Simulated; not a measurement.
All cells below were computed with r2SCAN (plane-wave PAW, no spin polarisation, atoms fixed as given).

Task: Which of them gave these results: gap on the mesh 5.78 eV, pressure -1.4 GPa, largest force 0.00 eV/Å, largest positive Bader charge +1.67 e?
A.
SrCl2 (500 eV, 6×6×6 mesh on the cell that ran, as a rule the primitive one, methfessel-paxton 0.022 eV)
Space group Fm-3m (No. 225). a = 7.092 Å, b = 7.092 Å, c = 7.092 Å, α = 90.00°, β = 90.00°, γ = 90.00°
```csv
atom,site,symmetry,x,y,z
Sr,4a,m-3m,0.0000,0.0000,0.0000
Cl,8c,-43m,0.2500,0.7500,0.7500
```
B.
K (500 eV, 9×9×9 mesh on the cell that ran, as a rule the primitive one, fermi-dirac 0.1 eV)
Space group Im-3m (No. 229). a = 5.346 Å, b = 5.346 Å, c = 5.346 Å, α = 90.00°, β = 90.00°, γ = 90.00°
```tsv
atom	site	symmetry	x	y	z
K	2a	m-3m	0.0000	0.0000	0.0000
```
C.
ZnS (500 eV, 8×8×8 mesh on the cell that ran, as a rule the primitive one, fermi-dirac 0.1 eV)
```cif
data_structure
_symmetry_space_group_name_H-M 'F-43m'
_symmetry_Int_Tables_number 216
_cell_length_a 5.4915
_cell_length_b 5.4915
_cell_length_c 5.4915
_cell_angle_alpha 90.000
_cell_angle_beta 90.000
_cell_angle_gamma 90.000
_cell_volume 165.60
loop_
_atom_site_label
_atom_site_type_symbol
_atom_site_symmetry_multiplicity
_atom_site_Wyckoff_symbol
_atom_site_fract_x
_atom_site_fract_y
_atom_site_fract_z
_atom_site_occupancy
Zn1 Zn 4 d 0.25000 0.25000 0.75000 1
S1 S 4 a 0.00000 0.00000 0.00000 1
```

Result: A. The others gave K: no gap, 0.0 GPa; ZnS: gap 2.45 eV, -3.9 GPa.

Origins: K, a database entry at a rescaled volume; SrCl2, a known structure type with other elements, at an estimated volume; ZnS, a database entry at a rescaled volume.

Cost: 3 timed runs behind this needed 15 to 35 s of wall time each, on one thread (processor not recorded). The program was a development build.
